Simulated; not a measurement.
A run. Input:

Input:
```yaml
crystal:
  lattice:
    - [3.5565969909, 0.0, 0.0]
    - [-1.7782984955, 3.0801033451, 0.0]
    - [0.0, 0.0, 15.3364194119]
  atoms:
    - { symbol: Te, position: [0.3333333333, 0.6666666667, 0.6321011388] }
    - { symbol: Te, position: [0.6666666667, 0.3333333333, 0.3678988612] }
    - { symbol: Te, position: [0.6666666667, 0.3333333333, 0.1321011388] }
    - { symbol: Te, position: [0.3333333333, 0.6666666667, 0.8678988612] }
    - { symbol: Mo, position: [0.3333333333, 0.6666666667, 0.25] }
    - { symbol: Mo, position: [0.6666666667, 0.3333333333, 0.75] }
kpoints:
  mp_grid: { grid: [9, 9, 2] }
  band_path:
    path:
      - [[0.0, 0.0, 0.0], [0.5, 0.0, 0.0], [0.3333333333, 0.3333333333, 0.0], [0.0, 0.0, 0.0], [0.0, 0.0, 0.5], [0.5, 0.0, 0.5], [0.3333333333, 0.3333333333, 0.5], [0.0, 0.0, 0.5]]  # Γ-M-K-Γ-A-L-H-A
      - [[0.5, 0.0, 0.5], [0.5, 0.0, 0.0]]  # L-M
      - [[0.3333333333, 0.3333333333, 0.5], [0.3333333333, 0.3333333333, 0.0]]  # H-K
      - [VBM, CBM]
    npoints: 12
basis: { xc_grid: 2 }
hamiltonian:
  xc: pbe
  pseudopotentials: { kind: paw }
scf:
  n_extra_bands: 12
  convergence: { dr2_threshold: 0.0000000001 }
  occupations: { method: fixed }
checkpoint: { write: static.run }
output:
  forces: true
  stress: true
  eigenvalues: true
  cutoff_correction: 700 eV
  dos:
    e_range: [-15.0, 12.0]
    de: 0.05
    nscf_kmesh: { grid: [14, 14, 3] }
    projected: { site_lists: { cell: [Mo, Te] } }
```

Output (shortened):

```
Pseudopotential: Te, paw, valence charge 16
Pseudopotential: Mo, paw, valence charge 14
Functional definition: PBE
Crystal: 6 atoms, lattice volume = 168.006 Å³
Basis set: ecut = 420 eV, 3237 PW (Γ), exchange–correlation on 48×48×216 points (8 copies of the dense FFT grid, shifted against one another)
Bands: 58, of which v1, the nominal top of the filled ones, is band 46 counted from 1 (45 counted from 0)
Symmetry: 24 space group operations
Space group: P63/mmc (ITA 194), of the structure as read, at distance tolerance 5.5e-5 Å
k-points: 24 of 162
SCF iter   1: F=—  HF=-37833.472761 eV  |F-HF|=—  |Δ(HF+E_count)|=         —  Δρ=4.35e-3  dr2=1.92e-2  ethr=1.77e-3  ⟨swp⟩=5.0  Hψ=4365  notcnv=0  defer=219
preconditioner: auto → Resta (q_TF=auto, 2.468 Å⁻¹)
SCF iter   2: F=—  HF=-37833.479812 eV  |F-HF|=—  |Δ(HF+E_count)|=   7.05e-3  Δρ=2.52e-3  dr2=5.69e-3  ethr=2.09e-5  ⟨swp⟩=2.1  Hψ=2080  notcnv=0  defer=240
SCF iter   3: F=—  HF=-37833.482565 eV  |F-HF|=—  |Δ(HF+E_count)|=   2.75e-3  Δρ=1.28e-3  dr2=3.35e-3  ethr=6.18e-6  ⟨swp⟩=2.0  Hψ=1665  notcnv=0  defer=237
SCF iter   4: F=—  HF=-37833.483112 eV  |F-HF|=—  |Δ(HF+E_count)|=   5.47e-4  Δρ=1.49e-4  dr2=5.75e-5  ethr=3.64e-6  ⟨swp⟩=2.0  Hψ=1655  notcnv=0  defer=237
SCF iter   5: F=—  HF=-37833.483161 eV  |F-HF|=—  |Δ(HF+E_count)|=   4.89e-5  Δρ=5.61e-5  dr2=1.08e-5  ethr=6.25e-8  ⟨swp⟩=2.0  Hψ=1683  notcnv=0  defer=189
SCF iter   6: F=—  HF=-37833.483168 eV  |F-HF|=—  |Δ(HF+E_count)|=   6.86e-6  Δρ=1.74e-5  dr2=1.06e-6  ethr=1.18e-8  ⟨swp⟩=2.0  Hψ=1664  notcnv=0  defer=151
SCF iter   7: F=—  HF=-37833.483162 eV  |F-HF|=—  |Δ(HF+E_count)|=   5.19e-6  Δρ=4.91e-6  dr2=6.29e-8  ethr=1.15e-9  ⟨swp⟩=2.0  Hψ=1699  notcnv=0  defer=131
SCF iter   8: F=—  HF=-37833.483162 eV  |F-HF|=—  |Δ(HF+E_count)|=   1.08e-7  Δρ=1.08e-6  dr2=2.18e-9  ethr=6.84e-11  ⟨swp⟩=3.0  Hψ=2690  notcnv=0  defer=131
SCF iter  10: F=-37833.483162 eV  HF=-37833.483162 eV  |F-HF|=8.00e-11  |Δ(HF+E_count)|=  6.84e-10  Δρ=1.13e-7  dr2=3.71e-11  ethr=1.00e-12  ⟨swp⟩=14.4  Hψ=7196  notcnv=0
SCF 1 converged in 10 iterations: F = -37833.483162 eV  dr2 = 3.71e-11
NSCF: frozen V_eff on 28 k-points
NSCF: frozen V_eff on 28 k-points
NSCF: frozen V_eff on 28 k-points
NSCF: frozen V_eff on 28 k-points
NSCF: frozen V_eff on 21 k-points
NSCF: frozen V_eff on 3 k-points
NSCF: frozen V_eff on 16 k-points
NSCF: frozen V_eff on 6 k-points
NSCF: frozen V_eff on 16 k-points
NSCF: frozen V_eff on 3 k-points
NSCF: frozen V_eff on 13 k-points
NSCF: frozen V_eff on 3 k-points
NSCF: frozen V_eff on 13 k-points
NSCF: frozen V_eff on 7 k-points
NSCF: frozen V_eff on 7 k-points
NSCF: frozen V_eff on 124 k-points
NSCF: frozen V_eff on 48 k-points
SCF converged after 10 iterations
Free energy (F): -37833.483162 eV
Harris-Foulkes:  -37833.483162 eV  (|F-HF|=8.00e-11)
Internal energy: -37833.483162 eV  (E = F + TS)
E sigma→0 (E₀):  -37833.483162 eV
Estimated correction to a cutoff of 700 eV: -0.006360 eV
Fermi energy:    10.491543 eV
--- Per-component energies (eV) ---
  E_band       = -1311.657909
  E_kinetic    = 1605.463218
  E_local      = -9263.432737  (includes V_loc(G=0)·N_el)
  E_nonlocal   = -952.869343
  E_hartree    = 4992.002966
  E_xc         = -864.037201
  E_vxc        = -874.527648  (∫ρ·V_xc dr)
  E_paw        = -25053.801306  (= ΣΔE_a)
  E_vpaw       = -1810.296443  (= ΣTr[D̂ρ^β])
  E_aug_tail   = -0.000658  (compensation charges beyond the density's cutoff)
  E_ewald      = -8296.808102
  E_smearing   =  0.000000  (= −TS)
  E_closure    = 0.000000  (closes the sum)
  Σ components = -37833.483162   (vs F -37833.483162, Δ=0.00e0)
  [band-id]    e_kinetic+e_local+e_nonlocal+2·e_hartree+e_vxc+e_vpaw+e_augmentation_tail = -1311.657679   (vs E_band -1311.657909, Δ=2.30e-4)
--- Forces (eV/Å), atoms counted from 1 ---
  atom   1  Te     0.00000000     0.00000000     0.00004865
  atom   2  Te     0.00000000     0.00000000    -0.00004865
  atom   3  Te     0.00000000     0.00000000     0.00004865
  atom   4  Te     0.00000000     0.00000000    -0.00004865
  atom   5  Mo     0.00000000     0.00000000     0.00000000
  atom   6  Mo     0.00000000     0.00000000     0.00000000
  max |Σ_I F_I| component: 1.27e-17 eV/Å
--- Stress (GPa, compression-positive) ---
       -0.000205       0.000000       0.000000
        0.000000      -0.000205       0.000000
        0.000000       0.000000       0.002115
  P = ⅓ Tr σ = 0.0006 GPa (0.006 kbar)
--- Band table (eV; the first three rows and the last of 24) ---
  k-point 0: bands = ["-50.2415", "-50.2415", "-26.0634", "-26.0634", "-26.0634", "-26.0634", "-26.0532", "-26.0532", "-26.0532", "-26.0532", "-25.9961", "-25.9961", "-25.9959", "-25.9959", "-25.9856", "-25.9856", "-25.9855", "-25.9855", "-25.9727", …
  k-point 1: bands = ["-50.2415", "-50.2415", "-26.0634", "-26.0634", "-26.0634", "-26.0634", "-26.0532", "-26.0532", "-26.0532", "-26.0532", "-25.9960", "-25.9960", "-25.9960", "-25.9960", "-25.9856", "-25.9856", "-25.9856", "-25.9856", "-25.9725", …
  k-point 2: bands = ["-50.2406", "-50.2406", "-26.0623", "-26.0623", "-26.0609", "-26.0609", "-26.0549", "-26.0548", "-26.0510", "-26.0510", "-25.9970", "-25.9969", "-25.9965", "-25.9964", "-25.9886", "-25.9885", "-25.9859", "-25.9857", "-25.9717", …
  k-point 23: bands = ["-50.2327", "-50.2327", "-26.0658", "-26.0658", "-26.0467", "-26.0467", "-26.0427", "-26.0427", "-26.0422", "-26.0422", "-26.0142", "-26.0142", "-26.0037", "-26.0037", "-25.9907", "-25.9907", "-25.9906", "-25.9906", "-25.9662", …
```

Cost: very roughly 2.5 core-minutes on shared cores.

Space group P6_3/mmc. The cell was relaxed with PBE under the symmetry of its start. No spin polarisation was allowed. A crystal of weakly bound layers computed without a dispersion correction: the cell and the soft elastic constants depend strongly on that. Scalar-relativistic: spin–orbit coupling is off unless named, which matters more the heavier the elements.

Potentials: the later of the program's two PAW sets.

The program is a plane-wave DFT code.
